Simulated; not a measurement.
Task: CaGaGeH in space group P3m1 (No. 156; Ca on 1b, Ga on 1a, Ge on 1c, H on 1a) is relaxed with DFT-PBEsol with PAW potentials. What lattice parameters of the conventional cell result?

Result: a = 4.102 Å, c = 4.653 Å.

Task: Give the free coordinates with the occupied sites.

Result: In one choice of origin and axes:

```json
[
 {"atom": "Ca", "site": "1b", "symmetry": "3m.", "x": "0.3333", "y": "0.6667", "z": "0.9969"},
 {"atom": "Ga", "site": "1a", "symmetry": "3m.", "x": "0.0000", "y": "0.0000", "z": "0.5626"},
 {"atom": "Ge", "site": "1c", "symmetry": "3m.", "x": "0.6667", "y": "0.3333", "z": "0.4235"},
 {"atom": "H", "site": "1a", "symmetry": "3m.", "x": "0.0000", "y": "0.0000", "z": "0.9357"}
]
```

Task: Is it a metal or does it have a gap at this level?

Result: A gap of 0.28 eV, indirect.

The workflow started from a Materials Project entry (that database holds measured and hypothetical structures alike); the Crystallography Open Database files this formula in space group No. 156, but the cells were not matched. Its standing as an ambient phase is unchecked. The cell was relaxed with PBEsol under the symmetry of its start; its stability against distortions is not shown here. Spin–orbit coupling is left out wherever it is not named.

Potentials: the later of the program's two PAW sets.
